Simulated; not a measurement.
With LDA in a plane-wave PAW code, ZnCu$_{2}$SnSe$_{4}$ in the tetragonal phase (I-42m; Sn on 2b, Se on 8i, Cu on 4d, Zn on 2a) relaxes to a = 5.599 Å, c = 11.184 Å. Sn has 4 nearest neighbours from 2.57 Å (tetrahedral); Se has 4 nearest neighbours from 2.35 Å (tetrahedral); Cu has 4 nearest neighbours from 2.35 Å (tetrahedral); Zn has 4 nearest neighbours from 2.43 Å (tetrahedral). Its formation energy from the elements is -0.35 eV/atom, with no fitted shifts.

Electronic character: no gap, with almost no states at the Fermi level (zero-gap or semimetallic).

An equation-of-state fit gives a bulk modulus of 73.1 GPa.

The workflow started from an entry of the Crystallography Open Database (COD). It is not the phase usual at ambient conditions (space group No. 82). The cell was relaxed with LDA under the symmetry of its start; its stability against distortions is not shown here. The run is not spin-polarised. A small band overlap can be real or an error of a semilocal functional. The references are the lowest solids computed at this level, not always the standard phases. Scalar-relativistic: spin–orbit coupling is off unless named, which matters more the heavier the elements.

Potentials: the later of the program's two PAW sets.
